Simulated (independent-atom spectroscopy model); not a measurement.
## X-ray reflectivity of Nb₂O₅ / Au / GaN

Model calculation of the specular X-ray reflectivity by Parratt recursion with Névot-Croce roughness and Henke factors; no beam divergence or background; θ is the grazing angle of incidence, not 2θ. Photon energy 8047.8 eV; layers from the top.

```csv
layer,density (g/cm³),thickness (nm),roughness of its top (nm)
Nb₂O₅,4.48,2.3,0.77
Au,17.53,3.05,0.17
GaN,6.15,substrate,0.92
```

(θ (°), log₁₀ R): (0.100, -0.01), (0.150, -0.02), (0.200, -0.03), (0.250, -0.05), (0.300, -0.07), (0.350, -0.18), (0.400, -0.34), (0.450, -0.48), (0.500, -0.63), (0.550, -0.79), (0.600, -0.95), (0.650, -1.13), (0.700, -1.30), (0.750, -1.48), (0.800, -1.67), (0.850, -1.84), (0.900, -2.01), (0.950, -2.18), (1.000, -2.34), (1.050, -2.49), (1.100, -2.63), (1.150, -2.76), (1.200, -2.89), (1.250, -3.02), (1.300, -3.13), (1.350, -3.23), (1.400, -3.31), (1.450, -3.38), (1.500, -3.43), (1.550, -3.47), (1.600, -3.51), (1.650, -3.54), (1.700, -3.57), (1.750, -3.61), (1.800, -3.65), (1.850, -3.69), (1.900, -3.73), (1.950, -3.78), (2.000, -3.83), (2.050, -3.88)

The reflectivity stays below one half from 0.4° on. Away from its ends the grid shows no minima deeper than 0.02 in log₁₀ R, and log₁₀ R is -3.9 at 2.05°.
